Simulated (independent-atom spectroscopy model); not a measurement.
Angle-resolved photoemission from 3.2 nm Rh on SrTiO₃

Simulated: angle-resolved photoelectron peak ratio of a uniform film on a substrate, with effective attenuation lengths from TPP-2M inelastic mean free paths (nominal band gaps) corrected for elastic scattering by the single-scattering albedo, Dirac-Hartree-Slater cross sections, magic-angle geometry in the dipole approximation. Angles are from the surface normal. Film Rh (11.34 g/cm³) on SrTiO₃ (5.12 g/cm³), photon energy 1486.7 eV, peaks Rh 3d5/2 (film) and O 1s (substrate).

Attenuation lengths: 1.27 nm for the film peak in the film, 1.06 nm for the substrate peak in the film and 1.58 nm in the substrate.

The ratio is R = R∞·[1 − exp(−d/(L_f cos θ))]/exp(−d/(L_s cos θ)), with L_f and L_s the first two lengths and R∞ = 2.976 the ratio of the bulk signals, which holds the third.

```csv
emission angle (°),film/substrate ratio
0,55.4
10,58.2
20,68.0
30,90.7
40,145
45,203
```
